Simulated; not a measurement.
# Sc$_{2}$Si$_{2}$O$_{7}$ in the program, vacancy hop by nudged elastic band

The command:

```bash
dft run input.yaml --threads 4 --pin off --max-ram 8192MiB --backend cpu --events-out ev --progress --plain --runs-dir out
```

input.yaml:

```yaml
crystal:
  lattice:
    - [3.247246, 4.243441, 0.0]
    - [3.247246, -4.243441, 0.0]
    - [2.067092, 0.0, -9.120432]
  atoms:
    - { symbol: O, position: [0.39531722, 0.08126415, 0.39128739] }
    - { symbol: O, position: [0.92137339, 0.60591689, 0.10715296] }
    - { symbol: O, position: [0.60856962, 0.92199069, 0.10676556] }
    - { symbol: O, position: [0.07733768, 0.39042258, 0.39416648] }
    - { symbol: O, position: [0.00110894, -0.00423469, 0.24982911] }
    - { symbol: O, position: [0.40335902, 0.40357868, 0.13752064] }
    - { symbol: O, position: [0.6087674, 0.60625991, 0.35995688] }
    - { symbol: Sc, position: [0.31123814, 0.68541668, 0.00381185] }
    - { symbol: Sc, position: [0.6944077, 0.30172668, 0.00269917] }
    - { symbol: Si, position: [0.22888567, 0.2292338, 0.29758206] }
    - { symbol: Si, position: [0.77952891, 0.7736538, 0.20280484] }
    - { symbol: O, position: [0.39665343, 0.07230992, 0.89045345] }
    - { symbol: O, position: [0.92253534, 0.61082903, 0.60795053] }
    - { symbol: O, position: [0.60915305, 0.91900587, 0.60514905] }
    - { symbol: O, position: [0.07827333, 0.39749467, 0.89382056] }
    - { symbol: O, position: [0.00222618, -0.00458418, 0.75072336] }
    - { symbol: O, position: [0.39426532, 0.39001928, 0.64242012] }
    - { symbol: Sc, position: [0.31578818, 0.68286698, 0.50261181] }
    - { symbol: Sc, position: [0.69279996, 0.3140768, 0.49784712] }
    - { symbol: Si, position: [0.22452302, 0.22013099, 0.79594235] }
    - { symbol: Si, position: [0.77654252, 0.7788983, 0.7071439] }
kpoints:
  mp_grid: { grid: [3, 3, 2] }
magnetization:
  spin_polarized: false
scf:
  occupations: { method: fermi_dirac, width: 0.05 }
hamiltonian:
  pseudopotentials: { kind: paw }
  xc: pbe
basis:
  ecutwfc: 420
neb:
  images: 5
  relax_end_points: true
  climbing: true
  f_tol: 0.1
  max_iterations: 40
  order_check: false
  final_atoms:
    - { symbol: O, position: [0.39531722, 0.08126415, 0.39128739] }
    - { symbol: O, position: [0.92137339, 0.60591689, 0.10715296] }
    - { symbol: O, position: [0.60856962, 0.92199069, 0.10676556] }
    - { symbol: O, position: [0.07733768, 0.39042258, 0.39416648] }
    - { symbol: O, position: [0.00110894, -0.00423469, 0.24982911] }
    - { symbol: O, position: [0.40335902, 0.40357868, 0.13752064] }
    - { symbol: O, position: [0.6087674, 0.60625991, 0.35995688] }
    - { symbol: Sc, position: [0.31123814, 0.68541668, 0.00381185] }
    - { symbol: Sc, position: [0.6944077, 0.30172668, 0.00269917] }
    - { symbol: Si, position: [0.22888567, 0.2292338, 0.29758206] }
    - { symbol: Si, position: [0.77952891, 0.7736538, 0.20280484] }
    - { symbol: O, position: [0.39665343, 0.07230992, 0.89045345] }
    - { symbol: O, position: [0.61224097, 0.61233544, 0.85947409] }
    - { symbol: O, position: [0.60915305, 0.91900587, 0.60514905] }
    - { symbol: O, position: [0.07827333, 0.39749467, 0.89382056] }
    - { symbol: O, position: [0.00222618, -0.00458418, 0.75072336] }
    - { symbol: O, position: [0.39426532, 0.39001928, 0.64242012] }
    - { symbol: Sc, position: [0.31578818, 0.68286698, 0.50261181] }
    - { symbol: Sc, position: [0.69279996, 0.3140768, 0.49784712] }
    - { symbol: Si, position: [0.22452302, 0.22013099, 0.79594235] }
    - { symbol: Si, position: [0.77654252, 0.7788983, 0.7071439] }
```

Origin of the cell: a database entry, scaled a little.

The cell is 1×1×2 cells of Sc2Si2O7 with one O taken out; atom 13 (O) hops into the empty site, 2.69 Å away before the end points are relaxed. All atoms were shaken by about 0.02 Å first.

Output (shortened):

```
SCF iter   1: F=—  HF=-18493.999911 eV  Δρ=3.72e-3  dr2=6.30e-2  defer=3
SCF iter   2: F=—  HF=-18493.992447 eV  Δρ=1.83e-3  dr2=9.24e-3  defer=86
SCF iter   3: F=—  HF=-18493.992373 eV  Δρ=8.69e-4  dr2=2.69e-3  defer=86
[… 2 lines left out …]
SCF iter   6: F=—  HF=-18493.992124 eV  Δρ=4.33e-5  dr2=3.87e-6  defer=87
SCF iter   7: F=—  HF=-18493.992125 eV  Δρ=1.84e-5  dr2=9.10e-7  defer=87
SCF iter   8: F=-18493.992125 eV  HF=-18493.992125 eV  Δρ=4.89e-6  dr2=8.68e-8
NEB iter   1: max|band force component| = 3.239e2 eV/Å  barrier→ = 93.8946 eV  barrier← = 93.7201 eV  Δτ_max = 0.2000 Å  (90 SCF iters)
NEB iter   2: max|band force component| = 8.026e1 eV/Å  barrier→ = 21.6429 eV  barrier← = 21.4684 eV  Δτ_max = 0.2000 Å  (53 SCF iters)
NEB iter   3: max|band force component| = 4.221e1 eV/Å  barrier→ = 11.7222 eV  barrier← = 11.5477 eV  Δτ_max = 0.1954 Å  (48 SCF iters)
NEB iter   4: max|band force component| = 1.670e1 eV/Å  barrier→ = 6.3311 eV  barrier← = 6.1566 eV  Δτ_max = 0.1904 Å  (47 SCF iters)
NEB iter   5: max|band force component| = 7.872e0 eV/Å  barrier→ = 4.6662 eV  barrier← = 4.4916 eV  Δτ_max = 0.1887 Å  (46 SCF iters)
NEB iter   6: max|band force component| = 3.212e0 eV/Å  barrier→ = 3.5066 eV  barrier← = 3.3321 eV  Δτ_max = 0.1872 Å  (45 SCF iters)
NEB iter   7: max|band force component| = 2.267e0 eV/Å  barrier→ = 2.7523 eV  barrier← = 2.5778 eV  Δτ_max = 0.1296 Å  (44 SCF iters)
NEB iter   8: max|band force component| = 1.235e0 eV/Å  barrier→ = 2.7786 eV  barrier← = 2.6040 eV  Δτ_max = 0.1166 Å  (40 SCF iters)
NEB iter   9: max|band force component| = 8.220e-1 eV/Å  barrier→ = 2.7701 eV  barrier← = 2.5956 eV  Δτ_max = 0.0752 Å  (41 SCF iters)
NEB iter  10: max|band force component| = 5.513e-1 eV/Å  barrier→ = 2.6959 eV  barrier← = 2.5213 eV  Δτ_max = 0.0941 Å  (38 SCF iters)
[… 10 lines left out …]
NEB iter  21: max|band force component| = 7.192e-1 eV/Å  barrier→ = 3.1924 eV  barrier← = 3.0178 eV  CI = image 2  Δτ_max = 0.2000 Å  (41 SCF iters)
NEB iter  22: max|band force component| = 1.468e0 eV/Å  barrier→ = 3.1387 eV  barrier← = 2.9642 eV  CI = image 2  Δτ_max = 0.1004 Å  (48 SCF iters)
NEB iter  23: max|band force component| = 5.634e-1 eV/Å  barrier→ = 3.1000 eV  barrier← = 2.9255 eV  CI = image 2  Δτ_max = 0.0353 Å  (46 SCF iters)
NEB iter  24: max|band force component| = 3.930e-1 eV/Å  barrier→ = 3.0722 eV  barrier← = 2.8976 eV  CI = image 2  Δτ_max = 0.1142 Å  (40 SCF iters)
NEB iter  25: max|band force component| = 7.130e-1 eV/Å  barrier→ = 3.0201 eV  barrier← = 2.8455 eV  CI = image 2  Δτ_max = 0.0406 Å  (42 SCF iters)
NEB iter  26: max|band force component| = 5.268e-1 eV/Å  barrier→ = 3.0329 eV  barrier← = 2.8584 eV  CI = image 2  Δτ_max = 0.0277 Å  (38 SCF iters)
NEB iter  27: max|band force component| = 2.070e-1 eV/Å  barrier→ = 3.0378 eV  barrier← = 2.8632 eV  CI = image 2  Δτ_max = 0.0191 Å  (39 SCF iters)
NEB iter  28: max|band force component| = 1.514e-1 eV/Å  barrier→ = 3.0339 eV  barrier← = 2.8594 eV  CI = image 2  Δτ_max = 0.0113 Å  (30 SCF iters)
NEB iter  29: max|band force component| = 1.227e-1 eV/Å  barrier→ = 3.0312 eV  barrier← = 2.8566 eV  CI = image 2  Δτ_max = 0.0225 Å  (32 SCF iters)
NEB iter  30: max|band force component| = 8.523e-2 eV/Å  barrier→ = 3.0281 eV  barrier← = 2.8535 eV  CI = image 2  Δτ_max = 0.0000 Å  (34 SCF iters)
--- NEB band (7 images, 30 band iterations, 1304 SCF iterations, 96 more in tests of the images' electronic states and relaxations of end points) ---
  forward barrier  = 3.028062 eV
  backward barrier = 2.853526 eV
  lagrangian_above_aufbau_ev (what the smearing adds, to first order; not taken off the barriers): saddle image -0.013894 eV, end points -0.000000 and -0.000000 eV
  climbing image's point = of an order that was not read
  energies are F+E_penalty+E_count in eV, relative to image 0
  image     s (Å)  Δ vs image 0  max|band force component| (eV/Å)
      0    0.0000      0.000000                                 —
      1    0.4452      0.917488                          5.830e-2
  *   2    0.8904      3.028062                          8.523e-2
      3    1.8164      2.095105                          1.896e-2
      4    2.7423      1.473079                          1.551e-2
      5    3.6675      0.523557                          1.136e-2
      6    4.5922      0.174536                                 —
```

The converged band:

```csv
image,path over all atoms (Å),ΔF (eV),O x,y,z (Å)
0,0.00,0.000,6.19,1.35,-5.59
1,0.45,0.917,6.13,1.41,-5.63
2,0.89,3.028,6.04,1.42,-5.73
3,1.82,2.095,5.68,1.31,-6.36
4,2.74,1.473,5.59,0.89,-7.07
5,3.67,0.524,5.64,0.32,-7.60
6,4.59,0.175,5.73,0.04,-7.82
```

Highest image (2), forces in eV/Å:

```xyz
21
Lattice="3.247 4.243 0.000 3.247 -4.243 0.000 2.067 0.000 -9.120" Properties=species:S:1:pos:R:3:forces:R:3 pbc="T T T" image=2
O     2.366    1.372   -3.556   -0.002   -0.009    0.016
O     5.157    1.346   -1.011    0.000   -0.007   -0.010
O     5.198   -1.368   -1.019   -0.003    0.001    0.002
O     2.329   -1.376   -3.565    0.002   -0.001   -0.001
O     0.539    0.068   -2.224   -0.005   -0.090   -0.024
O     2.913   -0.018   -1.267   -0.001    0.014   -0.001
O     4.717   -0.019   -3.360    0.003   -0.006    0.011
Sc    3.309   -1.689   -0.057    0.013   -0.003    0.018
Sc    3.305    1.657   -0.020    0.011   -0.010   -0.005
Si    2.086   -0.002   -2.689   -0.005    0.052    0.004
Si    5.450   -0.006   -1.894    0.011    0.045    0.004
O     3.476    1.324   -8.168   -0.003    0.001    0.004
O     6.037    1.418   -5.731    0.036    0.007   -0.009
O     6.100   -1.384   -5.671   -0.007    0.000    0.001
O     3.513   -1.365   -8.164   -0.027    0.004    0.004
O     1.401   -0.068   -7.339   -0.009    0.055    0.009
O     3.660   -0.017   -5.818   -0.006    0.008    0.029
Sc    4.219   -1.639   -4.592   -0.021    0.004   -0.018
Sc    4.211    1.606   -4.586    0.008   -0.004   -0.017
Si    3.083   -0.024   -7.336    0.030   -0.023   -0.035
Si    6.788    0.025   -6.127   -0.024   -0.039    0.017
```

Barrier of this path: 3.03 eV forwards, 2.85 eV backwards, after 30 band iterations.

Caveats: the k mesh is coarse if the cell is a metal; a small cell with a neutral vacancy and no spin, whose shape can make like sites unlike; the cell is held at a rescaled volume, and strain moves barriers; the hop was drawn among near neighbours and need not be the easiest path; few images and a loose tolerance, and neither the top nor the ends were tested for their order.

The run took 19 min on 4 threads of Intel(R) Xeon(R) Platinum 8259CL CPU @ 2.50GHz (Skylake/Cascade Lake), with other jobs on the host, peak memory 2.1 GiB, from the program's own first density.
